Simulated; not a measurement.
Question: Monolayer FSi (capped honeycomb (chair)-type, P-3m1 in the vacuum cell, 4 atoms) is relaxed with plane-wave PAW PBE. What in-plane lattice and thickness result?

Answer: a = 3.967 Å; 3.96 Å between the outermost nuclei.

Band gap: 0.68 eV (direct). Valence-band maximum: at Γ. Conduction-band minimum: at Γ. Ionisation potential (Kohn–Sham): 6.44 eV. Electron affinity (Kohn–Sham): 5.76 eV. Electron effective mass, in the valley at Γ: 0.16 mₑ. Hole effective mass, in the valley at Γ: band 1: 0.68 mₑ; band 2: 0.10 mₑ.

The layer was typed in or built on a layer type; whether it exists free-standing was not checked. The cell was relaxed with PBE under the symmetry of its start; its stability against distortions is not shown here.

Potentials: the earlier of the program's two PAW sets.
